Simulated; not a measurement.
A: IrO₂ (space group Pa-3), a = b = c = 4.8628 Å, α = β = γ = 90.00°
B: SrNbO₃ (cubic perovskite), a = b = c = 4.0178 Å, α = β = γ = 90.00°
C: TiAu (CsCl type), a = b = c = 3.2180 Å, α = β = γ = 90.00°

Scan: energy against volume (even scaling of the relaxed cell, symmetry kept). One method and one kind of scan serve all of them; meshes and ranges differ. All were relaxed with their symmetry unable to fall. IrO2 is run without spin polarisation and with no Hubbard U. Spin-orbit coupling is left out. SrNbO3 is run without spin polarisation and with no Hubbard U. This structure of IrO2 comes from the Materials Project and wasn't matched to a measured cell, so whether it has been observed is unchecked; the measured ambient cells at hand have space group No. 136. This structure of SrNbO3 comes from the Materials Project and wasn't matched to a measured cell, so whether it has been observed is unchecked. TiAu is run without spin polarisation.

**Question.** Rank these by bulk modulus (fitted) (highest first), as PBEsol (plane waves to 420 eV, PAW, scalar-relativistic) gives it.

**Answer.** A (326 GPa), B (189 GPa), C (159 GPa)

(Under strain, the slope of the energy per volume gives the stress and its curvature an elastic modulus.)
